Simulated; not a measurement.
**Polymorphs of H₂RuCl**

Theory: DFT PBE, scalar-relativistic, plane waves, PAW. All cells share a 420 eV cutoff and Γ-centred k meshes spaced at most about 0.3 Å⁻¹ (about 0.25 or finer for metals, 2π included). No spin polarisation.

Formation energies are uncorrected and refer to the elements' standard structures at the same level (Cl₂, H₂ as molecules).

Temperature and zero-point effects are left out. Only the structures computed here compete, so a lower one can exist. For metals, differences of a few meV/atom aren't resolved. Weakly bound directions are ill-defined at this level, which has no dispersion term (P4/nmm), and this can change margins and order among such cells. In P6/mmm, Pmmm, P4/mmm at 10.2 Å³/atom, P4/mmm at 9.2 Å³/atom an odd number of electrons in the primitive cell allows no gap without spin; a larger cell or a magnetic state could open one. With hydrogen, zero-point motion can shift formation energies by some tens of meV/atom.

Invented guesses were relaxed alike, and ends that match in structure were merged. ΔE counts from the first row. Coordination counts Cl or H atoms around Ru (for each partner element, those within 1.25 times its shortest distance or 1.15 times the sum of covalent radii, where it is the nearest in units of that sum or under 1.3; a plus sign parts groups by distance over the sum of covalent radii). The ends were matched against large subsets of the Crystallography Open Database and the Materials Project, so a missing match doesn't prove that a structure is unreported.

| # | reached from | type and space group | atoms | Å³/atom | coordination | ΔE (meV/atom) | gap on mesh (eV) | in databases |
| --- | --- | --- | --- | --- | --- | --- | --- | --- |
| 1 | a relaxed cell, shaken at random and relaxed again | Pmma (No. 51) | 8 | 10.6 | Ru 8 | 0 | 0.00 | no match |
| 2 | TiCrAs2 type (P-3m1), changed on relaxing | P6/mmm (No. 191) | 4 | 10.5 | Ru 8 | 9 | 0.00 | no match |
| 3 | ScNiC2 type (P4/nmm) | P4/nmm (No. 129) | 8 | 18.0 | Ru 4 | 199 | 0.00 | no match |
| 4 | RbAgO2 type (Pmmm) | Pmmm (No. 47) | 4 | 10.9 | Ru 8 | 230 | 0.00 | no match |
| 5 | Tb2ZnCu type (P4/mmm) | P4/mmm (No. 123) | 4 | 10.2 | Ru 2+8 | 325 | 0.00 | no match |
| 6 | CrCoPt2 type (P4/mmm) | P4/mmm (No. 123) | 4 | 9.2 | Ru 4+8 | 830 | 0.00 | no match |

The lowest: Space group Pmma (No. 51), orthorhombic, a = 5.605 Å, b = 4.575 Å, c = 3.313 Å. H has 1 Ru at 1.74 Å, 1 H at 1.77 Å, 1 Ru at 1.88 Å, 2 H at 1.91–2.00 Å and 1 Ru at 2.09 Å; Ru is surrounded by 2 H at 1.74 Å, 2 H at 1.88 Å, 2 H at 2.09 Å and 2 Cl at 2.32 Å; around Cl lie 2 Ru at 2.32 Å. Its energy over the elements is +0.11 eV/atom. A positive value: parting into the elements would lower its energy. An observed structure of this formula, if there is one, may be missing.

```cif
data_structure
_symmetry_space_group_name_H-M 'P 1'
_symmetry_Int_Tables_number 1
_cell_length_a 5.6053
_cell_length_b 4.5745
_cell_length_c 3.3126
_cell_angle_alpha 90.000
_cell_angle_beta 90.000
_cell_angle_gamma 90.000
_cell_volume 84.94
loop_
_atom_site_label
_atom_site_type_symbol
_atom_site_fract_x
_atom_site_fract_y
_atom_site_fract_z
_atom_site_occupancy
H1 H 0.92018 0.00000 0.26950 1
H2 H 0.42018 0.00000 0.73050 1
H3 H 0.07982 0.00000 0.73050 1
H4 H 0.57982 0.00000 0.26950 1
Ru1 Ru 0.25000 0.00000 0.16960 1
Ru2 Ru 0.75000 0.00000 0.83040 1
Cl1 Cl 0.25000 0.50000 0.29161 1
Cl2 Cl 0.75000 0.50000 0.70839 1
```

The second: Space group P6/mmm (No. 191), hexagonal, a = 3.221 Å, c = 4.680 Å. Around H lie 3 Ru at 1.86 Å and 3 H at 1.86 Å; Ru is surrounded by 6 H at 1.86 Å and 2 Cl at 2.34 Å; Cl has 2 Ru at 2.34 Å. Counting Cl or H atoms around Ru, the first and the second both have Ru 8. The first is the arrangement of the second in a distorted form. Shaken at random and relaxed again, row 2 falls into row 1, 9 meV/atom lower, so it is a saddle point or a shallow minimum. Cells without such a test can be saddle points. Some candidate types were left out of the draw beforehand, so a known form may be missing.
